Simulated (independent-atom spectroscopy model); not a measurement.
Angle-resolved photoemission from 3.7 nm Ag on InP

Simulated: angle-resolved photoelectron peak ratio of a uniform film on a substrate, with effective attenuation lengths from TPP-2M inelastic mean free paths (nominal band gaps) corrected for elastic scattering by the single-scattering albedo, Dirac-Hartree-Slater cross sections, magic-angle geometry in the dipole approximation. Angles are from the surface normal. Film Ag (10.23 g/cm³) on InP (4.81 g/cm³), photon energy 1253.6 eV, peaks Ag 3d5/2 (film) and In 3d5/2 (substrate).

Attenuation lengths: 1.04 nm for the film peak in the film, 0.973 nm for the substrate peak in the film and 1.61 nm in the substrate.

The ratio is R = R∞·[1 − exp(−d/(L_f cos θ))]/exp(−d/(L_s cos θ)), with L_f and L_s the first two lengths and R∞ = 1.514 the ratio of the bulk signals, which holds the third.

```
emission angle (°)  film/substrate ratio
                 0                  65.9
                10                  70.0
                20                  84.7
                30                   120
                40                   215
```
